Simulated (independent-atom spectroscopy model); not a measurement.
X-ray reflectivity of VO₂ / InP

Calculated: specular X-ray reflectivity by Parratt recursion with Névot-Croce roughness and Henke factors; no beam divergence or background; θ is the grazing angle of incidence, not 2θ. Photon energy 6930.3 eV; layers from the top.

```csv
layer,density (g/cm³),thickness (nm),roughness of its top (nm)
VO₂,4.5,12.5,0.75
InP,4.81,substrate,0.42
```

(θ (°), log₁₀ R): (0.100, -0.02), (0.150, -0.03), (0.200, -0.05), (0.250, -0.07), (0.300, -0.12), (0.350, -0.37), (0.400, -1.00), (0.450, -1.41), (0.500, -1.67), (0.550, -1.87), (0.600, -2.07), (0.650, -2.27), (0.700, -2.48), (0.750, -2.67), (0.800, -2.82), (0.850, -2.94), (0.900, -3.05), (0.950, -3.17), (1.000, -3.31), (1.050, -3.46), (1.100, -3.62), (1.150, -3.76), (1.200, -3.87), (1.250, -3.96), (1.300, -4.04), (1.350, -4.14), (1.400, -4.26), (1.450, -4.41), (1.500, -4.57), (1.550, -4.71), (1.600, -4.81), (1.650, -4.88), (1.700, -4.95), (1.750, -5.04), (1.800, -5.16), (1.850, -5.33), (1.900, -5.51), (1.950, -5.66), (2.000, -5.76), (2.050, -5.81), (2.100, -5.85), (2.150, -5.93), (2.200, -6.07), (2.250, -6.25), (2.300, -6.48), (2.350, -6.69), (2.400, -6.79), (2.450, -6.79), (2.500, -6.80), (2.550, -6.86), (2.600, -6.99), (2.650, -7.21), (2.700, -7.52), (2.750, -7.85), (2.800, -7.97), (2.850, -7.86), (2.900, -7.77), (2.950, -7.79), (3.000, -7.91), (3.050, -8.16)

The reflectivity stays below one half from 0.35° on. Away from its ends the grid shows 1 minimum deeper than 0.02 in log₁₀ R, and log₁₀ R is -8.2 at 3.05°.
